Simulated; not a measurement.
Theory: DFT PBE, scalar-relativistic, plane waves, PAW. All cells share a 420 eV cutoff and Γ-centred k meshes spaced at most about 0.3 Å⁻¹ (about 0.25 or finer for metals, 2π included). No spin polarisation.

All energies are static (0 K, no zero-point motion).

Two relaxed structures of CuSn₄:

A.

```yaml
crystal:
  lattice:
    - [-4.27615, 4.27615, 1.68194]
    - [4.27615, -4.27615, 1.68194]
    - [4.27615, 4.27615, -1.68194]
  atoms:
    - { symbol: Cu, position: [0.00000, 0.00000, 0.00000] }
    - { symbol: Sn, position: [0.76569, 0.54751, 0.31320] }
    - { symbol: Sn, position: [0.23431, 0.45249, 0.68680] }
    - { symbol: Sn, position: [0.54751, 0.23431, 0.78182] }
    - { symbol: Sn, position: [0.45249, 0.76569, 0.21818] }
```

B.

```yaml
crystal:
  lattice:
    - [3.45424, 0.00000, 0.00000]
    - [-1.72712, 2.99146, 0.00000]
    - [0.00000, 0.00000, 24.03307]
  atoms:
    - { symbol: Cu, position: [0.33333, 0.66667, 0.25000] }
    - { symbol: Cu, position: [0.66667, 0.33333, 0.75000] }
    - { symbol: Sn, position: [0.33333, 0.66667, 0.82909] }
    - { symbol: Sn, position: [0.33333, 0.66667, 0.05598] }
    - { symbol: Sn, position: [0.33333, 0.66667, 0.44402] }
    - { symbol: Sn, position: [0.33333, 0.66667, 0.67091] }
    - { symbol: Sn, position: [0.66667, 0.33333, 0.94402] }
    - { symbol: Sn, position: [0.66667, 0.33333, 0.17091] }
    - { symbol: Sn, position: [0.66667, 0.33333, 0.32909] }
    - { symbol: Sn, position: [0.66667, 0.33333, 0.55598] }
```

**Question.** Which form is favoured at zero pressure, and by what margin per atom?

**Answer.** A is lower, by 21 meV/atom. A has space group I4/m (No. 87), 24.6 Å³/atom and no gap on its mesh; B has Cu and Sn ordered on hcp sites, space group P6_3/mmc (No. 194), 24.8 Å³/atom and no gap. Counting all near atoms (those within 1.25 times the shortest distance at each site; a plus sign parts nearer from farther groups; a slash parts the counts of unlike sites), A has Cu 8+2, Sn 2+8 and B has Cu 6, Sn 3+3/12. Even the lower one lies +0.10 eV/atom against the reference forms of the elements (uncorrected), so neither is stable at this level. In A, Cu has 8 Sn at 2.86 Å and 2 Cu at 3.36 Å; Sn has 2 Cu at 2.86 Å and 8 Sn at 3.26–3.36 Å. In B, Cu is surrounded by 6 Sn at 2.76 Å and 6 Cu at 3.45 Å; Sn on its first site is surrounded by 3 Cu at 2.76 Å and 9 Sn at 3.41–3.45 Å; around Sn on its second site lie 12 Sn at 3.35–3.45 Å. Both come from invented guesses.

For metals, differences of a few meV/atom aren't resolved. Cells relaxed within their symmetry can be saddle points.
